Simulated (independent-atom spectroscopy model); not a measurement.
# Ion backscattering of VCdAgO₄

Material: VCdAgO₄, density 5.634 g/cm³ (from a DFT-relaxed cell). Calculated for a thin film: kinematic factor at the mean atomic weight, Rutherford cross section in the laboratory frame with L'Ecuyer screening, area = atoms × cross section. Energy loss, isotope splitting and nuclear resonances are left out, resolution is ideal, and atoms about as light as the ion give no peak.

Conditions: 1 MeV ⁴He ions, scattering angle 150°.

```
energy (keV)  assignment  relative intensity  kinematic factor  cross section (b/sr)
         385           O                10.1            0.3848                 0.340
         745           V                23.0            0.7454                  3.09
         871          Ag                95.9            0.8706                  12.9
         876          Cd               100.0            0.8755                  13.4
```

Question: How do the shares of the listed intensity compare with the atomic fractions?

Answer: Cd: 43.7 % of the intensity, 14.3 % of the atoms; Ag: 41.9 % of the intensity, 14.3 % of the atoms; V: 10.0 % of the intensity, 14.3 % of the atoms; O: 4.4 % of the intensity, 57.1 % of the atoms. The Rutherford cross section grows roughly as Z².
